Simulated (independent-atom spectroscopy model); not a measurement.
# X-ray reflectivity of Pt / ZnO / Si

Simulated: specular X-ray reflectivity by Parratt recursion with Névot-Croce roughness and Henke factors; no beam divergence or background; θ is the grazing angle of incidence, not 2θ. Photon energy 8047.8 eV; layers from the top.

```
layer  density (g/cm³)  thickness (nm)  roughness of its top (nm)
   Pt            19.71            21.5                       0.87
  ZnO             4.94            30.5                       0.14
   Si             2.33       substrate                       0.66
```

(θ (°), log₁₀ R): (0.070, -0.01), (0.090, -0.02), (0.110, -0.02), (0.130, -0.02), (0.150, -0.03), (0.170, -0.03), (0.190, -0.03), (0.210, -0.04), (0.230, -0.04), (0.250, -0.05), (0.270, -0.05), (0.290, -0.06), (0.310, -0.06), (0.330, -0.07), (0.350, -0.08), (0.370, -0.08), (0.390, -0.09), (0.410, -0.10), (0.430, -0.11), (0.450, -0.13), (0.470, -0.14), (0.490, -0.17), (0.510, -0.20), (0.530, -0.25), (0.550, -0.34), (0.570, -0.50), (0.590, -0.75), (0.610, -0.86), (0.630, -0.86), (0.650, -0.97), (0.670, -1.30), (0.690, -1.64), (0.710, -1.61), (0.730, -1.46), (0.750, -1.37), (0.770, -1.42), (0.790, -1.65), (0.810, -2.13), (0.830, -2.55), (0.850, -2.36), (0.870, -2.08), (0.890, -1.88), (0.910, -1.82), (0.930, -1.95), (0.950, -2.26), (0.970, -2.76), (0.990, -3.48), (1.010, -3.29), (1.030, -2.64), (1.050, -2.33)

The reflectivity stays below one half from 0.55° on. Away from its ends the grid shows 3 minima deeper than 0.02 in log₁₀ R, and log₁₀ R is -2.3 at 1.05°.
